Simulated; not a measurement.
Zn:
```cif
data_Zn
_chemical_formula_sum 'Zn1'
_space_group_name_H-M_alt 'P 1'
_space_group_IT_number 1
_cell_length_a 2.72330
_cell_length_b 2.72330
_cell_length_c 2.72330
_cell_angle_alpha 60.000
_cell_angle_beta 60.000
_cell_angle_gamma 60.000
loop_
_space_group_symop_operation_xyz
  'x, y, z'
loop_
_atom_site_label
_atom_site_type_symbol
_atom_site_fract_x
_atom_site_fract_y
_atom_site_fract_z
_atom_site_occupancy
Zn1 Zn 0.00000 0.00000 0.00000 1
```

A property workflow with r²SCAN in a plane-wave PAW code, all on one shared machine, so costs are rough. They are CPU times relative to one bare SCF run on the 18×18×18 mesh, and much of their spread comes from the meshes listed.

```csv
step,"k-mesh, cutoff",relative cost
first relaxation (coarse mesh),"14×14×14, 500 eV",?
final relaxation,"18×18×18, 500 eV",4
"SCF, bands and DOS","18×18×18, 500 eV",4
elastic tensor (finite strains),"38×38×38, 500 eV",?
Bader charges,"18×18×18, 500 eV",?
six volumes for the equation of state,"18×18×18, 500 eV",6
```

### Question
Estimate the withheld costs.

### Answer

- elastic tensor (finite strains), relative cost: 100
- Bader charges, relative cost: 2
- first relaxation (coarse mesh), relative cost: 3

The first relaxation (coarser mesh, looser tolerances) ended 0.69 % from the final volume.

Space group Fm-3m (fcc (Cu type)). The first step of the workflow began from a Materials Project structure, measured or hypothetical; the Crystallography Open Database copy checked does not list it. It is not the phase usual at ambient conditions (space group No. 194). The cell was relaxed with r²SCAN under the symmetry of its start. At this level the phase is mechanically unstable. As this level gives no gap, shear constants depend on the k-mesh and smearing (Fermi–Dirac, 0.1 eV here).

Potentials: the later of the program's two PAW sets.
